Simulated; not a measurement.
Input file for the program:

Input:
```yaml
crystal:
  lattice:
    - [1.3525404437, -5.5213902481, 0.0]
    - [1.3525404437, 5.5213902481, 0.0]
    - [0.0, 0.0, 4.4752777241]
  atoms:
    - { symbol: Ag, position: [0.6855344632, 0.3144655368, 0.25] }
    - { symbol: W, position: [0.9415652597, 0.0584347403, 0.25] }
    - { symbol: Ag, position: [0.3144655368, 0.6855344632, 0.75] }
    - { symbol: W, position: [0.0584347403, 0.9415652597, 0.75] }
kpoints:
  mp_grid: { grid: [15, 15, 9] }
hamiltonian:
  xc: r2scan
  pseudopotentials: { paw: { folder: ./paw }, kind: paw }
scf:
  occupations: { method: gaussian, width: 0.1 }
relax:
  f_tol: 0.002
  max_steps: 60
  cell: { stress_tol: 0.015 }
output: { eigenvalues: true }
```

Output (shortened):

```
basis.fft_grid_basis auto: the FFT boxes are laid along the combinations [[1, 1, 0], [0, 1, 0], [0, 0, 1]] of the cell's own vectors, 2.705, 5.685 and 4.475 Å …
Pseudopotential: Ag, paw, valence charge 19
Pseudopotential: W, paw, valence charge 14
Functional definition: r2SCAN
Crystal: 4 atoms, lattice volume = 66.842 Å³
Basis set: ecut = 500 eV, 1693 PW (Γ), FFT grids on a1+a2, a2, a3, exchange–correlation on 80×180×144 points (64 copies of the dense FFT grid, shifted against one another)
Bands: 40, of which v1, the nominal top of the filled ones, is band 33 counted from 1 (32 counted from 0)
Symmetry: 8 space group operations
Space group: Cmcm (ITA 63), of the structure as read, at distance tolerance 4.1e-5 Å
k-points: 320 of 2025
SCF 1 converged in 9 iterations: F = -36001.386867 eV  dr2 = 4.82e-9
relax step   1: F+E_penalty+E_count = -36001.38686699 eV  Δ(F+E_penalty+E_count) = +0.000e0 eV  max|allowed force component| = 2.450e-2 eV/Å  Δτ_max = 0.0000 Å  P = -0.029 GPa  Ω = 66.842 Å³  (9 SCF iters, dr2 threshold 1.00e-7 eV, accepted)
Crystal: 4 atoms, lattice volume = 66.860 Å³
Basis set: ecut = 500 eV, 1697 PW (Γ), FFT grids on a1+a2, a2, a3, exchange–correlation on 80×180×144 points (64 copies of the dense FFT grid, shifted against one another)
SCF 2 converged in 7 iterations: F = -36001.386753 eV  dr2 = 1.92e-8
relax step   2: F+E_penalty+E_count = -36001.38675255 eV  Δ(F+E_penalty+E_count) = +1.144e-4 eV  max|allowed force component| = 3.322e-2 eV/Å  Δτ_max = 0.0081 Å  P = -0.066 GPa  Ω = 66.860 Å³  energy of the carried Pulay correction = -9.233e-6 eV  (7 SCF …
Crystal: 4 atoms, lattice volume = 66.825 Å³
SCF 3 converged in 10 iterations: F = -36001.387008 eV  dr2 = 2.72e-12
relax step   3: F+E_penalty+E_count = -36001.38700819 eV  Δ(F+E_penalty+E_count) = -1.412e-4 eV  max|allowed force component| = 1.818e-3 eV/Å  Δτ_max = 0.0034 Å  P = +0.018 GPa  Ω = 66.825 Å³  energy of the carried Pulay correction = +8.855e-6 eV  (10 SCF iters, accepted)
Crystal: 4 atoms, lattice volume = 66.834 Å³
SCF 4 converged in 4 iterations: F = -36001.387004 eV  dr2 = 3.17e-9
relax step   4: F+E_penalty+E_count = -36001.38700402 eV  Δ(F+E_penalty+E_count) = +4.171e-6 eV  max|allowed force component| = 5.020e-4 eV/Å  Δτ_max = 0.0001 Å  P = -0.008 GPa  Ω = 66.834 Å³  energy of the carried Pulay correction = +3.883e-6 eV  (4 SCF …
Crystal: 4 atoms, lattice volume = 66.834 Å³
SCF 5 converged in 5 iterations: F = -36001.387004 eV  dr2 = 1.73e-12
relax step   5: F+E_penalty+E_count = -36001.38700358 eV  Δ(F+E_penalty+E_count) = +4.423e-7 eV  max|allowed force component| = 4.901e-4 eV/Å  Δτ_max = 0.0000 Å  P = -0.009 GPa  Ω = 66.834 Å³  stress off target by 1.48e-2 GPa  SCF on the basis re-selected at …
SCF converged after 5 iterations
Stability not checked: this state was not tested for a lower state beside it, because too few of the mixer's solves of this state at the end of the SCF gave a …
Free energy (F): -36001.387004 eV
Harris-Foulkes:  -36001.387004 eV  (|F-HF|=1.46e-11)
Internal energy: -36001.376808 eV  (E = F + TS)
E sigma→0 (E₀):  -36001.381906 eV
Entropy (-TS):   -0.010196 eV (-2.549 meV/atom)
Fermi energy:    19.389366 eV
--- Per-component energies (eV) ---
  E_band       = -717.874249
  E_kinetic    = 1779.924089
  E_local      = -5533.272704  (includes V_loc(G=0)·N_el)
  E_nonlocal   = 15.765743
  E_hartree    = 2642.814415
  E_xc         = -802.364135
  E_vxc        = -950.483441  (∫ρ·V_xc dr)
  E_paw        = -25166.883830  (= ΣΔE_a)
  E_vpaw       = -1374.742734  (= ΣTr[D̂ρ^β])
  E_aug_tail   = 0.000432  (compensation charges beyond the density's cutoff)
  E_vtau       = 59.305482  (kinetic-family band-sum trace: ∫τ·v_τ [+ j·A + Jᵃ·Aᵃ] dr)
  E_ewald      = -8935.165898
  E_core_change = -2.194919  (= ΣΔE_core)
  E_smearing   = -0.010196  (= −TS)
  E_closure    = 0.000000  (closes the sum)
  Σ components = -36001.387004   (vs F -36001.387004, Δ=0.00e0)
--- Forces (eV/Å), atoms counted from 1 ---
  atom   1  Ag     0.00000000     0.00005252     0.00000000
  atom   2  W      0.00000000     0.00049011     0.00000000
  atom   3  Ag     0.00000000    -0.00005252     0.00000000
  atom   4  W      0.00000000    -0.00049011     0.00000000
  max |Σ_I F_I| component: 0.00e0 eV/Å
--- Stress (GPa, compression-positive) ---
       -0.014759       0.000000       0.000000
        0.000000      -0.003795       0.000000
        0.000000       0.000000      -0.007190
  P = ⅓ Tr σ = -0.0086 GPa (-0.086 kbar)
--- Band table (eV; the first three rows and the last of 320) ---
  k-point 0: bands = ["-75.8022", "-75.7944", "-56.4757", "-56.3424", "-38.4225", "-38.4031", "-38.3849", "-38.3182", "-38.2738", "-38.2563", "-20.5290", "-20.2186", "-19.9658", "-19.5494", "-19.4010", "-19.3880", "10.3056", "12.3543", "12.6706", "12.9570", …
  k-point 1: bands = ["-75.8020", "-75.7947", "-56.4717", "-56.3465", "-38.4226", "-38.4067", "-38.3799", "-38.3195", "-38.2733", "-38.2568", "-20.5252", "-20.2317", "-19.9428", "-19.5449", "-19.4055", "-19.4018", "10.4364", "12.3813", "12.6521", "12.9013", …
  k-point 2: bands = ["-75.8013", "-75.7954", "-56.4603", "-56.3582", "-38.4229", "-38.4125", "-38.3701", "-38.3233", "-38.2718", "-38.2584", "-20.5112", "-20.2683", "-19.8798", "-19.5322", "-19.4424", "-19.4185", "10.8145", "12.4409", "12.5882", "12.7391", …
  k-point 319: bands = ["-75.7990", "-75.7976", "-56.4210", "-56.3978", "-38.4219", "-38.4200", "-38.3481", "-38.3381", "-38.2666", "-38.2635", "-20.4410", "-20.3847", "-19.6904", "-19.5919", "-19.4884", "-19.4626", "12.4693", "12.5229", "12.7324", "13.0822", …
--- Relaxed structure (4 steps of the walk, 3 accepted, 1 SCFs on fresh bases) ---
  F+E_penalty+E_count = -36001.38700358 eV   max|allowed force component| = 4.901e-4 eV/Å   (the final SCF, on the basis selected at the relaxed cell)
  cell:  # Å, volume = 66.8344 Å³
    - [1.351733944877103, -5.51992676832017, 0.0]
    - [1.351733944877103, 5.51992676832017, 0.0]
    - [0.0, 0.0, 4.478631117577645]
  atoms:
    - { symbol: Ag, position: [0.6858384768128203, 0.31416152318718, 0.25] }
    - { symbol: W, position: [0.9416683768891975, 0.058331623110802755, 0.25] }
    - { symbol: Ag, position: [0.31416152318718, 0.6858384768128203, 0.75] }
    - { symbol: W, position: [0.058331623110802755, 0.9416683768891975, 0.75] }
```

Cost: very roughly 6 core-minutes on shared cores.

The start of the workflow was typed in or built on a structure type; neither database checked (COD, Materials Project) lists it. Whether it is the stable phase at ambient conditions was not checked. The r²SCAN relaxation kept the symmetry of its start; whether a distortion lowers the energy is not shown. No spin polarisation was allowed. Its formation energy is positive at this level, so the cell may be metastable or incomplete. Scalar-relativistic: spin–orbit coupling is off unless named, which matters more the heavier the elements.

Potentials: the earlier of the program's two PAW sets. The files were generated under PBE; for other functionals the program regenerates the frozen cores, and for LDA and PBEsol the local potential too.

The program is a plane-wave DFT code.
